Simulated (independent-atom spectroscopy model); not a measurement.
## Angle-resolved photoemission from 4.5 nm Hf on SiC

Model calculation of the angle-resolved photoelectron peak ratio of a uniform film on a substrate, with effective attenuation lengths from TPP-2M inelastic mean free paths (nominal band gaps) corrected for elastic scattering by the single-scattering albedo, Dirac-Hartree-Slater cross sections, magic-angle geometry in the dipole approximation. Angles are from the surface normal. Film Hf (11.85 g/cm³) on SiC (3.21 g/cm³), photon energy 1253.6 eV, peaks Hf 4d5/2 (film) and C 1s (substrate).

Attenuation lengths: 1.64 nm for the film peak in the film, 1.56 nm for the substrate peak in the film and 1.93 nm in the substrate.

The ratio is R = R∞·[1 − exp(−d/(L_f cos θ))]/exp(−d/(L_s cos θ)), with L_f and L_s the first two lengths and R∞ = 5.304 the ratio of the bulk signals, which holds the third.

```csv
emission angle (°),film/substrate ratio
0,89.6
10,93.9
20,109
30,143
40,225
```
